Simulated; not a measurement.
SiB₂ and its competing phases

All numbers below come from an electronic-structure code, DFT PBE, scalar-relativistic, plane waves, PAW. Settings: cutoff 420 eV, Γ-centred meshes spaced at most about 0.3 Å⁻¹, and about 0.25 Å⁻¹ or finer for metals (2π included), Gaussian smearing. No spin polarisation.

Energies over the elements count from the elements' standard structures at the same level, with no fitted energy shifts.

All energies are static (0 K, no zero-point motion).

The competitors are the elements and 2 reference phases of this chemical system (from databases or known types: SiB3, SiB6), relaxed at the same level; other known phases may be missing.

The candidate was reached from: random cell.

```
Si B
1.0
     2.98316    0.00000    0.00000
    -1.49158    2.58349    0.00000
     0.00000    0.00000    7.91543
Si B
2 4
Direct
  0.00000 0.00000 0.00000
  0.00000 0.00000 0.50000
  0.33333 0.66667 0.25000
  0.66667 0.33333 0.75000
  0.00000 0.00000 0.25000
  0.00000 0.00000 0.75000
```

Question: Where does it stand against these competitors?

Answer: Not stable. Its formation energy is 0.497 eV/atom. The lowest competing mixture at this composition is this:

| phase | space group | source | share of atoms | ΔE_f (eV/atom) |
| --- | --- | --- | --- | --- |
| Si | - | element | 0.1111 | -0.0007 |
| SiB3 | Imma (No. 74) | Materials Project | 0.8889 | -0.040 |

The lowest database cell of Si (-0.0007) lies slightly below the reference, hence the non-zero entry.

The mixture lies at -0.036 eV/atom, and the candidate lies 0.53 eV/atom above it. The candidate matches no cell in the subsets of the Crystallography Open Database and the Materials Project at hand. A phase this far over the hull is unlikely to be made. It holds B–B nets (shortest 1.72 Å).
